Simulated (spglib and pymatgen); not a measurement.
Film: Al4C3, R-3m, hexagonal axes (No. 166), a = b = 3.3330 Å, c = 24.9156 Å, α = β = 90.00°, γ = 120.00°.

Substrate: GaN, P6₃mc (No. 186), a = b = 3.1889 Å, c = 5.1924 Å, α = β = 90.00°, γ = 120.00°; face (001).

**Question.** How well do low-index faces of Al4C3 match GaN (001)? Give a small common cell within about 3 % in length and 1 % in angle.

**Answer.** Several could match; the one computed here: lattice matching after Zur and McGill, cells up to 250 Å², about 3 % in length and 1 % in angle, strain as put on the film; geometry alone, chemistry at the interface ignored.

| film face | film meshes | substrate meshes | area (Å²) | side 1 (Å) | side 2 (Å) | angle (°) | strain 1 (%) | strain 2 (%) |
|---|---|---|---|---|---|---|---|---|
| (001) | 12 | 13 | 114.5 | 11.50 | 11.50 | 60.0 | -0.4 | -0.4 |
| (100) | none | – | – | – | – | – | – | – |
| (110) | 5 | 26 | 229.0 | 11.05 | 20.91 | 82.4 | -2.4 | -2.2 |
| (012) | none | – | – | – | – | – | – | – |

GaN: Structure: Materials Project mp-804, relaxed with DFT.

Coordinates from mp-1591 of the Materials Project (computed, not measured). By spglib and pymatgen, symprec 0.01 Å.
